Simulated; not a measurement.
## AuCu3-type AcTl₃

The computed numbers are results of PBEsol, scalar-relativistic (no spin polarisation) in a plane-wave PAW code at 600 eV, 6×6×6 k-mesh, Gaussian smearing of 0.05 eV. The datasets are the program's generated set soft_2.

```yaml
crystal:
  lattice:
    - [4.90980, 0.00000, 0.00000]
    - [0.00000, 4.90980, 0.00000]
    - [0.00000, 0.00000, 4.90980]
  atoms:
    - { symbol: Ac, position: [0.00000, 0.00000, 0.00000] }
    - { symbol: Tl, position: [0.00000, 0.50000, 0.50000] }
    - { symbol: Tl, position: [0.50000, 0.50000, 0.00000] }
    - { symbol: Tl, position: [0.50000, 0.00000, 0.50000] }
```

This is a trial structure made by placing the elements on a prototype's sites, so it needn't be the stable form.

The cell is relaxed to zero pressure at this level.

The cell has space group Pm-3m (read at 0.01 Å). In it the stress is 0.06, 0.06, 0.06, 0.00, 0.00, 0.00 GPa and the largest force component 0.000 eV/Å. Each change below starts from this cell, without further relaxation. Stress is in GPa, positive in compression, in the order xx, yy, zz, yz, xz, xy; energies are counted from the cell above and are free energies with the smearing's entropy, which match forces and stress in a metal.

Task: One atom was moved along a Cartesian axis, and these forces appeared. Which atom, and about how far?
```
atom  Fx (eV/Å)      Fy     Fz
 Ac1      0.000  -0.042  0.000
 Tl2      0.000   0.104  0.000
 Tl3      0.000   0.104  0.000
 Tl4      0.000  -0.166  0.000
```

Result: Atom 4 (Tl) is moved by 0.12 Å along y; the energy changes by 9.9 meV per cell.

Task: What stress follows from an engineering strain of -1 % in xz, atoms carried along?

Result: 0.07, 0.06, 0.07, 0.00, 0.33, 0.00 GPa; the energy changes by 1.2 meV per cell.
The change of the stress over the strain gives a clamped-atom stiffness of about 33 GPa for this component.
In a harmonic crystal the energy would rise by V(½Cε² − σ₀ε), with σ₀ the stress of the unstrained cell, = 1.2 meV, which matches.

These numbers lack spin–orbit coupling.

Cost: 3 timed runs behind this (PBEsol single point; inputs of 4 atoms) took 6 to 8.4 s of wall time each, on 4 threads (processor not recorded). The program was a development build.
